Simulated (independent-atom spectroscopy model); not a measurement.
## Sc₂S₃: ion backscattering

Material: Sc₂S₃, density 2.884 g/cm³ (from a DFT-relaxed cell). Simulated ion backscattering from a thin film (Rutherford cross sections with L'Ecuyer screening, mean atomic weights, no energy loss or resonances); ideal resolution, and atoms about as light as the ion give no peak.

Conditions: 1.5 MeV ⁴He ions, scattering angle 170°.

```
energy (keV)  assignment  relative intensity  kinematic factor  cross section (b/sr)
         911           S                85.9            0.6076                 0.579
        1052          Sc               100.0            0.7016                  1.01
```

Problem. How do the shares of the listed intensity compare with the atomic fractions?

Solution. Sc: 53.8 % of the intensity, 40.0 % of the atoms; S: 46.2 % of the intensity, 60.0 % of the atoms. The Rutherford cross section grows roughly as Z².
